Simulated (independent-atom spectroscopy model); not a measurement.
# Data sheet for Al₂Te₅ from an independent-atom model

Density 4.782 g/cm³ (from a DFT-relaxed cell); formula mass 692 g/mol; mass fractions Al 7.8 %, Te 92.2 %.

**Photon attenuation.** Computed as the mass-weighted sum of elemental attenuation coefficients from the Elam tables.

| hν (keV) | μ/ρ (cm²/g) | half-value layer (mm) | photo (%) | coherent (%) | incoherent (%) |
| --- | --- | --- | --- | --- | --- |
| 2 | 1866 | 0.000777 | 99.6 | 0.4 | 0.0 |
| 2.3 | 1324 | 0.00109 | 99.5 | 0.5 | 0.0 |
| 4.83 | 799.4 | 0.00181 | 99.4 | 0.6 | 0.0 |
| 8.048 | 249.1 | 0.00582 | 98.7 | 1.2 | 0.0 |
| 20 | 21.85 | 0.0663 | 94.3 | 5.3 | 0.4 |
| 50 | 10.59 | 0.137 | 96.1 | 2.9 | 1.0 |
| 140.5 | 0.7117 | 2.04 | 78.0 | 7.3 | 14.7 |
| 150 | 0.6095 | 2.38 | 75.5 | 7.5 | 16.9 |
| 300 | 0.1629 | 8.90 | 39.7 | 7.8 | 52.6 |
| 661.7 | 0.07454 | 19.4 | 11.4 | 3.7 | 84.9 |

**X-ray fluorescence.** Simulated primary fluorescence of a thick homogeneous sample (Sherman equation, xraylib cascade cross sections); no secondary enhancement or detector response. Only a fixed set of main lines is modelled (Kα, Kβ; from Sc Lℓ, Lη, Lα, Lβ1-4,6,15, Lγ1-3; from Gd Mα and Mβ, which are rough), and Siegbahn partners within 80 eV are merged at their weighted mean. Lines under 1 keV or 0.3 % are left out.

Conditions: 17.479 keV photons, incidence 60°, take-off 40° from the surface.

```tsv
energy (keV)	assignment	relative intensity	depth (μm)
3.335	Te Lℓ	2.8	2.4
3.606	Te Lη	1.5	3.0
3.768	Te Lα1,2	100.0	3.3
4.029	Te Lβ1	67.8	3.8
4.101	Te Lβ3,4	49.5	4.0
4.173	Te Lβ6	1.0	4.2
4.302	Te Lβ2,15	18.3	4.5
4.572	Te Lγ1	4.6	1.9
4.829	Te Lγ2,3	4.2	1.6
```

The depth is the 1/e sampling depth of each line in this geometry.

**Photoelectron survey.** Peak areas are calculated for a homogeneous solid (computed cross sections, dipole angular factors, TPP-2M paths, tabulated binding energies of the elements, no chemical shifts). The TPP-2M gap parameter is set to 0, which shortens the paths if the solid is an insulator. At this photon energy non-dipole terms are ignored and TPP-2M is extrapolated. Listed are full shells bound by more than 14 eV, with kinetic energy above 150 eV and area above 1 % of the strongest (a doublet is listed only if both partners pass the cuts on binding and kinetic energy, and then whole if its stronger partner passes 1 %); Auger lines and the 2s levels of N, O and F are left out, and shallow levels are bands in real solids.

Conditions: photon energy 5414.7 eV, 60° between source and analyser.

| binding energy (eV) | assignment | relative intensity |
| --- | --- | --- |
| 40.4 | Te 4d5/2 | 3.2 |
| 41.9 | Te 4d3/2 | 2.3 |
| 103.3 | Te 4p | 14.9 |
| 169.4 | Te 4s | 6.4 |
| 573.0 | Te 3d5/2 | 19.9 |
| 583.4 | Te 3d3/2 | 14.3 |
| 820.8 | Te 3p3/2 | 45.6 |
| 870.8 | Te 3p1/2 | 25.0 |
| 1006.0 | Te 3s | 25.4 |
| 1559.0 | Al 1s | 11.3 |
| 4341.0 | Te 2p3/2 | 100.0 |
| 4612.0 | Te 2p1/2 | 44.5 |
| 4939.0 | Te 2s | 19.4 |

**Electron mean free paths.** Computed with TPP-2M (inelastic) and free-atom Dirac partial waves (elastic, transport); the effective attenuation length for overlayers is L = λ(1 − 0.738 ω) with albedo ω = λ/(λ + λ_tr). The TPP-2M gap parameter is set to 0, which shortens the paths if the solid is an insulator. Both formulas are extrapolated above 2 keV.

TPP-2M valence count per formula unit: 36; free-electron plasmon energy 14.4 eV.

```
energy (eV)  inelastic λ (nm)  elastic (nm)  transport (nm)  albedo  attenuation length (nm)
        100             0.551         0.726            1.35   0.290                    0.433
        156             0.675         0.735            1.77   0.276                    0.537
        200             0.774         0.733            2.05   0.274                    0.617
        300             0.994         0.817            2.55   0.280                    0.788
        485              1.38          1.01            3.67   0.273                     1.10
        500              1.41          1.02            3.76   0.273                     1.13
       1000              2.36          1.45            7.62   0.236                     1.94
       5000              8.60          3.59            63.3   0.120                     7.84
```
